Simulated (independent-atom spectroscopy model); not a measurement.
## X-ray fluorescence of LaMgTl

Material: LaMgTl, density 7.25 g/cm³ (from a cell in the Crystallography Open Database). Calculated with the Sherman equation for a thick sample under monochromatic light: primary fluorescence only, ideal detector. Only a fixed set of main lines is modelled (Kα, Kβ; from Sc Lℓ, Lη, Lα, Lβ1-4,6,15, Lγ1-3; from Gd Mα and Mβ, which are rough), and Siegbahn partners within 80 eV are merged at their weighted mean. Lines under 1 keV or 0.3 % are left out.

Conditions: 20.216 keV photons, incidence 60°, take-off 40° from the surface.

```
energy (keV)  assignment  relative intensity  depth (μm)
       2.270    Tl Mα1,2                 2.2        0.66
       2.362       Tl Mβ                 1.4        0.72
       4.649    La Lα1,2                 2.1         1.4
       5.042      La Lβ1                 1.5         1.7
       5.062      La Lβ4                0.37         1.7
       5.143      La Lβ3                0.59         1.7
       5.384   La Lβ2,15                0.49         1.9
       8.953       Tl Lℓ                 4.4         3.8
      10.172      Tl Lα2                11.1         4.9
      10.268      Tl Lα1               100.0         5.0
      10.994       Tl Lη                 2.0         5.7
      11.812      Tl Lβ6                 1.9         6.5
      11.931      Tl Lβ4                 8.0         6.6
      12.213      Tl Lβ1                87.4         6.9
      12.269   Tl Lβ2,15                29.5         6.9
      12.390      Tl Lβ3                 9.6         7.0
      14.291      Tl Lγ1                16.3         6.3
      14.625      Tl Lγ2                 2.1         6.6
      14.738      Tl Lγ3                 2.1         5.7
```

The depth is the 1/e sampling depth of each line in this geometry.

**Question.** How do the shares of the listed intensity compare with the atomic fractions?

**Answer.** Tl: 98.2 % of the intensity, 33.3 % of the atoms; La: 1.8 % of the intensity, 33.3 % of the atoms. Excitation, fluorescence yield and absorption in the matrix differ from line to line. No peak is listed for Mg (not excited, outside the range or under the cut).
